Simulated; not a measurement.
Nb3Sn (A15 (Cr3Si type)), relaxed and computed with several functionals (plane waves, PAW).

| functional | a (Å) | ΔH_f (eV/atom) | B₀ by P(V) fit (GPa) |
|---|---|---|---|
| r²SCAN | 5.305 | -0.23 | 170 |
| PBEsol | 5.258 | -0.21 | 176 |
| PBE | (withheld) | (withheld) | (withheld) |

Task: Complete the blanks.

Result: 
- PBE, a (Å): 5.319
- PBE, ΔH_f (eV/atom): -0.17
- PBE, B₀ by P(V) fit (GPa): 162

All cells were relaxed under the symmetry of their starts (and spin orders); stability against distortions was not tested throughout. Named crystals with no word on spin ran without spin polarisation. Scalar-relativistic: spin–orbit coupling is off unless named, which matters more the heavier the elements.

Potentials: the earlier of the program's two PAW sets. The files were generated under PBE; for other functionals the program regenerates the frozen cores, and for LDA and PBEsol the local potential too.

The program is a plane-wave DFT code.

Formation energies count from the lowest solids of the elements computed at the same level, not from gases.
